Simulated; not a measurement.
CdCl2:
```
CELL_PARAMETERS angstrom
      1.95381     1.12803     6.73839
     -1.95381     1.12803     6.73839
      0.00000    -2.25606     6.73839
ATOMIC_POSITIONS crystal
  Cd 0.00000 0.00000 0.00000
  Cl 0.73764 0.73764 0.73764
  Cl 0.26236 0.26236 0.26236
```

Relaxed with PBE. Special points in fractions of this cell's reciprocal vectors: Γ (0.000, 0.000, 0.000); T (0.500, 0.500, 0.500); H2 (0.815, 0.185, 0.500); H0 (0.500, -0.185, 0.185); L (0.500, 0.000, 0.000); S0 (0.343, -0.343, 0.000); S2 (0.657, 0.000, 0.343); F (0.500, 0.000, 0.500).

List the band energies nearest the valence-band maximum at these points for the unnamed program at the PBE level (PAW).

In eV from the valence-band maximum; about four levels below and three above (degenerate sets whole), none deeper than 8.9 eV; points with the same levels are listed once.

```csv
k,below,above
Γ,-0.51 -0.51 -0.32 -0.02 -0.02,3.65 6.34 9.18 9.18
T,-0.53 -0.53 0.00 0.00,4.20 6.20 9.11
H2,-1.86 -1.47 -0.22 -0.21,5.28 8.42 8.60
L,-1.30 -1.13 -0.23 -0.06,4.88 7.36 9.49
S0,-1.88 -1.51 -0.22 -0.22,5.29 8.51 8.57
F,-1.33 -1.05 -0.03 -0.02,4.69 6.90 9.22
```

Space group R-3m. The workflow started from a Materials Project entry (that database holds measured and hypothetical structures alike); the Crystallography Open Database files this formula in space group No. 166, but the cells were not matched. Its standing as an ambient phase is unchecked. Symmetry was held in the PBE relaxation; whether a distortion lowers the energy is not shown. The volume lies over 15 % above that of the usual cell of this phase: another minimum, or an error of the functional. A crystal of weakly bound layers computed without a dispersion correction: the cell and the soft elastic constants depend strongly on that. Spin–orbit coupling is left out wherever it is not named.

Potentials: the later of the program's two PAW sets.
